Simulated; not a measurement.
Pd:
```yaml
crystal:
  lattice:
    - [2.62683, 0.00000, 0.00000]
    - [-1.31342, 2.27490, 0.00000]
    - [0.00000, 0.00000, 26.00000]
  atoms:
    - { symbol: Pd, position: [0.00000, 0.00000, 0.50000] }
```
The layer is periodic in x and y and isolated along z.

In-plane strain on the PBE-relaxed layer, atoms relaxed; the unnamed program at the PBE level (PAW). Every strained cell holds one atom and stays flat, so buckling under compression is not allowed; strain along x alone lowers the symmetry to Cmmm; words on stability below refer to the unstrained layer.

| strain x / y (%) | ΔE (meV/atom) | tension xx (N/m) | tension yy (N/m) | work function (eV) |
|---|---|---|---|---|
| -4 / -4 | 94.2 | -7.18 | -7.18 | 6.09 |
| -2 / -2 | 21.5 | -3.07 | -3.07 | 6.09 |
| -1 / 0 | 1.8 | -1.00 | -0.39 | 6.08 |
| 0 / 0 | 0.0 | 0.00 | 0.00 | 6.07 |
| 1 / 0 | 1.7 | 0.89 | 0.35 | 6.07 |
| 2 / 2 | [?] | [?] | [?] | [?] |
| 4 / 4 | [?] | [?] | [?] | [?] |

Complete the blanks.


- 4 / 4, ΔE (meV/atom): 65.8
- 4 / 4, tension xx (N/m): 3.88
- 4 / 4, tension yy (N/m): 3.88
- 4 / 4, work function (eV): 6.02
- 2 / 2, ΔE (meV/atom): 17.9
- 2 / 2, tension xx (N/m): 2.25
- 2 / 2, tension yy (N/m): 2.25
- 2 / 2, work function (eV): 6.05

Space group P6/mmm (flat triangular-type). The layer was typed in or built on a layer type; whether it exists free-standing was not checked. It is flat by the symmetry kept. The PBE relaxation kept the symmetry of its start; whether a distortion lowers the energy is not shown. The workflow began spin-polarised and lost its moments. The cell computed holds one atom, so no antiferromagnetic order was within reach.

Potentials: the later of the program's two PAW sets.
